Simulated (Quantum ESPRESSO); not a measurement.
Quadrupole interaction in BaMgH4

```xyz
12
Lattice="2.0956 -6.8724 0.0000 2.0956 6.8724 0.0000 0.0000 0.0000 5.6879" Properties=species:S:1:pos:R:3 pbc="T T T"
Ba     2.0956    -1.8859     4.2660
Ba     2.0956     1.8859     1.4220
Mg     2.0956    -5.5536     4.2660
Mg     2.0956     5.5536     1.4220
H      2.0956    -4.2785     5.6359
H      2.0956     4.2785     0.0520
H      2.0956     4.2785     2.7919
H      2.0956    -4.2785     2.8960
H      2.0956     1.1543     4.2660
H      2.0956    -1.1543     1.4220
H      0.0000     0.0000     0.0000
H      0.0000     0.0000     2.8440
```
Geometry: a computed entry of the Materials Project; it was not checked against measured cells. It is BaMgH4 in Cmcm; whether this form has been observed was not checked. Stability against distortions was not tested.

Computed: field gradients by a PBE PAW density (pw.x of a modified build of Quantum ESPRESSO, JTH datasets) with the all-electron reconstruction of Petrilli and co-workers, 30 Ha, k-mesh 6×6×4 through Γ.

```
site                   site symmetry  Vzz (a.u.)   η_Q   ∣C_Q∣ (MHz)
---------------------  -------------  ----------  ----  ------------
Ba (atoms 1, 2)                  m2m       0.356  0.57  20.5 (¹³⁷Ba)
Mg (atoms 3, 4)                  m2m       0.208  0.35   9.71 (²⁵Mg)
H1 (atoms 5, 6, 7, 8)              m       0.029  0.10    0.019 (²H)
H2 (atoms 9, 10)                 m2m       0.036  0.26    0.024 (²H)
H3 (atoms 11, 12)                2/m       0.068  0.02    0.046 (²H)
```

Quadrupole moments taken as inputs (sizes, barn, from the tables of PySCF and pymatgen): ¹³⁷Ba 0.245, ²⁵Mg 0.199, ²H 0.00286.

Convention: |Vzz| is the largest principal value, η_Q = (Vxx − Vyy)/Vzz, |C_Q| = |eQVzz/h|. Cores are frozen. Against all-electron runs on small test molecules, this scheme's |Vzz| missed by −3 to +1 % on H. Ba, Mg had no test against all-electron runs. Spin–orbit coupling is left out, a limit on Ba.
